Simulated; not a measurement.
Starting cell, SnS (space group Cmcm):

```
CELL_PARAMETERS angstrom
      4.00355   -11.17664     0.00000
      2.00177     5.58832     0.00000
      0.00000     0.00000     4.00001
ATOMIC_POSITIONS crystal
  Sn 0.43881 0.12239 0.75000
  Sn 0.93881 0.12239 0.75000
  Sn 0.06119 0.87761 0.25000
  Sn 0.56119 0.87761 0.25000
  S  0.32360 0.35280 0.75000
  S  0.82360 0.35280 0.75000
  S  0.17640 0.64720 0.25000
  S  0.67640 0.64720 0.25000
```

The atoms are displaced by Q × the pattern below (from a DFPT mode at S = (0.5, 0.0, 0.0), largest move 1; Q in Å), at fixed cell. (q is in reciprocal vectors of the primitive cell; the cell shown is doubled to hold the pattern.)

| atom | x | y | z |
|---|---|---|---|
| Sn1 | -0.560 | 0.829 | 0.000 |
| Sn2 | 0.560 | -0.829 | 0.000 |
| Sn3 | -0.560 | 0.829 | 0.000 |
| Sn4 | 0.560 | -0.829 | 0.000 |
| S5 | -0.098 | 0.704 | 0.000 |
| S6 | 0.098 | -0.704 | 0.000 |
| S7 | -0.098 | 0.704 | 0.000 |
| S8 | 0.098 | -0.704 | 0.000 |

The numbers are results of LDA (plane waves to 420 eV, PAW, scalar-relativistic), not measurements. k mesh 5×9×8 (Γ-centred), Fermi-Dirac smearing 0.05 eV. With partly filled bands, energies and forces of such displacements shift with the k mesh and the smearing. At this level the bands of SnS touch or barely overlap. SnS was relaxed with its symmetry unable to fall. This is one of several known forms of SnS; the measured ambient cells at hand have space group No. 62.

At one point of the scan the forces (eV/Å) are:

| atom | Fx | Fy | Fz |
|---|---|---|---|
| Sn1 | 0.104 | -0.132 | 0.000 |
| Sn2 | -0.098 | 0.157 | 0.000 |
| Sn3 | 0.098 | -0.157 | 0.000 |
| Sn4 | -0.104 | 0.132 | 0.000 |
| S5 | 0.006 | -0.030 | 0.000 |
| S6 | -0.003 | 0.036 | 0.000 |
| S7 | 0.003 | -0.036 | 0.000 |
| S8 | -0.006 | 0.030 | 0.000 |

Problem. Which point is it?
A) Q = 0.090 Å
B) Q = 0.120 Å
C) Q = 0.060 Å
D) Q = 0.150 Å

Solution. C, Q = 0.060 Å

(A displaced cell: forces are minus the slopes of the energy, force constants its curvatures, and phonons follow from these.)
